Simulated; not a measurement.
An input:

Input:
```yaml
crystal:
  lattice:
    - [-2.2139216443, 2.2139216443, 3.2994877101]
    - [2.2139216443, -2.2139216443, 3.2994877101]
    - [2.2139216443, 2.2139216443, -3.2994877101]
  atoms:
    - { symbol: Si, position: [0.0, 0.0, 0.0] }
    - { symbol: C, position: [0.75, 0.25, 0.5] }
    - { symbol: O, position: [0.4127883989, 0.2727066829, 0.4220787948] }
    - { symbol: O, position: [0.8506278881, 0.9907096041, 0.5779212052] }
    - { symbol: O, position: [0.7272933171, 0.1493721119, 0.140081716] }
    - { symbol: O, position: [0.0092903959, 0.5872116011, 0.859918284] }
kpoints:
  mp_grid: { grid: [9, 9, 9] }
basis: { xc_grid: 2 }
hamiltonian:
  xc: pbe
  pseudopotentials: { kind: paw }
scf:
  occupations: { method: gaussian, width: 0.01 }
relax:
  f_tol: 0.01
  max_steps: 60
  cell: { stress_tol: 0.03 }
output: { eigenvalues: true }
```

**Question.** How many symmetry operations and irreducible k-points will the run report?

**Answer.** 4 operations, 105 of 729 k-points.

**Question.** With a cutoff of 420 eV, how many plane waves at Γ?

**Answer.** 1267.

It took very roughly 60 core-seconds on shared server cores.

Space group I-4. The start of the workflow was typed in or built on a structure type; neither database checked (COD, Materials Project) lists it. Whether it is the stable phase at ambient conditions was not checked. The cell was relaxed with PBE under the symmetry of its start; whether a distortion lowers the energy is not shown.

Potentials: the later of the program's two PAW sets.

The program is a plane-wave DFT code.
